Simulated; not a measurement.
# HfTc, first-principles data

HfTc:
```
HfTc
1.0
    3.26682     0.00000     0.00000
    0.00000     3.26682     0.00000
    0.00000     0.00000     3.26682
Hf Tc
1 1
Direct
  0.00000   0.00000   0.00000
  0.50000   0.50000   0.50000
```

Space group Pm-3m (No. 221), CsCl type; conventional cell a = b = c = 3.267 Å, α = β = γ = 90.00°.

Method: PBE in a plane-wave PAW code. The cell and atoms are relaxed at this level. Other levels are named where they apply.

Cell and energy:

- Volume per atom: 17.43 Å³
- Density: 13.16 g/cm³
- Formation energy from the elements (no fitted shifts): -0.44 eV/atom

Electronic structure:

* **Electronic character**: metallic (no gap)
* **Density of states at the Fermi level**: 0.81 states/eV per atom (mean over ±0.08 eV)

The workflow started from a Materials Project entry (that database holds measured and hypothetical structures alike); the Crystallography Open Database files this formula in space group No. 221, but the cells were not matched. Its standing as an ambient phase is unchecked. Symmetry was held in the PBE relaxation; whether a distortion lowers the energy is not shown. No spin polarisation was allowed. The references are the lowest solids computed at this level, not always the standard phases. Scalar-relativistic: spin–orbit coupling is off unless named, which matters more the heavier the elements.

Potentials: the later of the program's two PAW sets.
